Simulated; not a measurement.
**Structures of HgGe: which is lowest?**

Plane-wave DFT with scalar-relativistic PAW potentials, cutoff 420 eV, Γ-centred meshes chosen by cell and gap, Gaussian smearing with energies taken to zero width. Every cell was relaxed (cell and atoms) in a run of its own, within the symmetry of its start. Functional: PBEsol.

Relaxed structures (starts from databases or built by putting these elements on another compound's sites):
A. Pm-3m, 2 atoms in the computed cell, a = 3.463 Å; sites (symmetry × multiplicity) Ge m-3m × 1, Hg m-3m × 1; start: built
B. P4/mmm, 2 atoms in the computed cell, a = 2.925 Å, c = 4.843 Å; sites (symmetry × multiplicity) Ge 4/mmm × 1, Hg 4/mmm × 1; start: built

Rank them by energy. Could pressure change the order?

| structure | group | E − E(lowest) (meV/atom) | V (Å³/atom) | gap on mesh (eV) |
| --- | --- | --- | --- | --- |
| B | P4/mmm | 0.0 | 20.71 | 0.00 |
| A | Pm-3m | 42 | 20.76 | 0.00 |

B is lowest, 42 meV/atom under A. The two lowest differ in volume by under 3 %, too little for a first-order estimate of what pressure does to that pair (other pairs aren't weighed here); with rigid cells even 3 % in favour of the higher one would need about 11 GPa. Other structures may lie lower than all of these, and vibrations aren't counted.

Spin-orbit coupling is left out, which matters for the bands of heavy elements.

Timing: of two timed runs behind this (PBEsol cell relaxation; inputs of 2 atoms), the shorter took 4.1 s of wall time and the longer 2.3 min, on one thread of AMD EPYC 9R45 (Zen 5), where recorded. Some hosts were shared, and the program was a development build.
